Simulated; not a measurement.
## ¹³⁷Ba NMR of the central transition in BaHClO

Cell: a Materials Project structure (computed, not necessarily an observed phase).

Space group Pnma (No. 62); a = 7.4810, b = 4.4631, c = 9.3815 Å.

```csv
site,Wyckoff,site symmetry,x,y,z
Ba,4c,.m.,0.6909,0.2500,0.3878
H,4c,.m.,0.7810,0.7500,0.5687
Cl,4c,.m.,0.5200,0.7500,0.1642
O,4c,.m.,0.6522,0.7500,0.5524
```

One atom of each set is listed.

Method: Kohn–Sham DFT, r2SCAN, plane waves and PAW, scalar-relativistic, 500 eV cutoff, Γ-centred 3×5×3 k-points, Fermi–Dirac smearing 0.02 eV.

¹³⁷Ba has I = 3/2 and Q = 236.0 mb (Pyykkö 2018); at 21.1 T its Larmor frequency is ν₀ = 100.5 MHz (from the bare nuclear moment; shielding lowers the observed one by a per cent or two). Only the quadrupole interaction is simulated: positions count from each site's isotropic chemical shift, and shift anisotropy, dipolar and J coupling are left out.

Task: What does the ¹³⁷Ba spectrum (static powder) show for each site?

Result: 

```tsv
site	first shell	C_Q (MHz)	η	P_Q (MHz)	δ_QIS (ppm)	breadth (kHz)
Ba	3 O at 2.63–2.73 Å, 5 Cl at 3.32–3.38 Å; also 1 O at 3.36 Å	39.8	0.71	43.0	-4586	3383
```

δ_QIS = −(ν_Q²/30ν₀²)[I(I+1) − 3/4](1 + η²/3) × 10⁶ ppm with ν_Q = 3|C_Q|/[2I(2I−1)]; it falls as 1/B₀² in ppm, and the breadth as 1/B₀ in kHz.

With ν_Q/ν₀ up to 0.20, terms beyond second order are no longer negligible.

The largest force is 0.6 eV/Å, so the atoms aren't at the calculated equilibrium and relaxing them would move these values. Without spin–orbit coupling (the program notes it for Ba) the gradients can shift by some per cent, and by up to a factor of two, as the program warns.

The run took 55 s of wall time (55 s of CPU time) and 1.3 GiB at its peak, on 1 thread of Arm Neoverse V1 (aarch64; 8 cores open to the job, memory cap 2.5 GiB, no GPU), a shared host with a load of 0.4 a core.
